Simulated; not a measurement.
## Computed frozen-phonon scan: SnSe (rock salt)

Starting cell, SnSe (rock salt):

```yaml
crystal:
  lattice:
    - [0.00000, 6.06088, 6.06088]
    - [3.03044, 0.00000, 3.03044]
    - [3.03044, 3.03044, 0.00000]
  atoms:
    - { symbol: Sn, position: [0.25000, 0.50000, 0.50000] }
    - { symbol: Sn, position: [0.75000, 0.50000, 0.50000] }
    - { symbol: Se, position: [0.00000, 0.00000, 0.00000] }
    - { symbol: Se, position: [0.50000, 0.00000, 0.00000] }
```

The atoms are displaced by Q × the pattern below (from a DFPT mode at L = (0.5, 0.0, 0.0), largest move 1; Q in Å), at fixed cell. It is one choice among 2 degenerate patterns. (q is in reciprocal vectors of the primitive cell; the cell shown is doubled to hold the pattern.)

| atom | x | y | z |
|---|---|---|---|
| Se3 | 0.285 | -0.520 | 0.805 |
| Se4 | -0.285 | 0.520 | -0.805 |

Atoms not listed stay in place.

All values below come from PBE (plane waves to 420 eV, PAW, scalar-relativistic). k mesh 9×9×9 (Γ-centred), Fermi-Dirac smearing 0.05 eV. The energy includes the smearing's −TS. With partly filled bands, energies and forces of such displacements shift with the k mesh and the smearing. At this level the bands of SnSe touch or barely overlap. SnSe was relaxed with its symmetry unable to fall, and DFPT at this level gives it imaginary modes at Γ (about 30i cm⁻¹): it is a saddle, even though the energy rises along the pattern scanned here. The relaxation of SnSe began in P3_121 and ended in this group. This is one of several known forms of SnSe; the measured ambient cells at hand have space group No. 62. The zero of ΔE is the undisplaced structure.

| Q (Å) | ΔE (meV/cell) | −dE/dQ from forces (eV/Å) |
|---|---|---|
| -0.100 | 40.4 | 0.809 |
| -0.083 | 28.0 | 0.674 |
| -0.067 | 18.0 | 0.539 |
| -0.050 | 10.1 | 0.404 |
| -0.033 | 4.5 | 0.269 |
| -0.017 | 1.1 | 0.135 |
| 0.000 | 0.0 | 0.000 |
| 0.017 | 1.1 | -0.135 |
| 0.033 | 4.5 | -0.269 |
| 0.050 | 10.1 | -0.404 |
| 0.067 | 18.0 | -0.539 |
| 0.083 | 28.0 | -0.674 |
| 0.100 | 40.4 | -0.809 |

Read from the data:

The energy at Q = 0.100 Å is 40.4 meV/cell. Space group of the distorted cell: P-1 (No. 2), lowered from Fm-3m. Symmetry of the curve: even: the same for both signs. Shape of the curve: a single well with its minimum at or next to zero displacement. Harmonic wavenumber from the curvature (finite differences): 118 cm⁻¹. Wavenumber by perturbation theory (DFPT, on another k mesh): 118 cm⁻¹.

The 13 points together took around 15 core-minutes (rough).

(A displaced cell: forces are minus the slopes of the energy, force constants its curvatures, and phonons follow from these.)
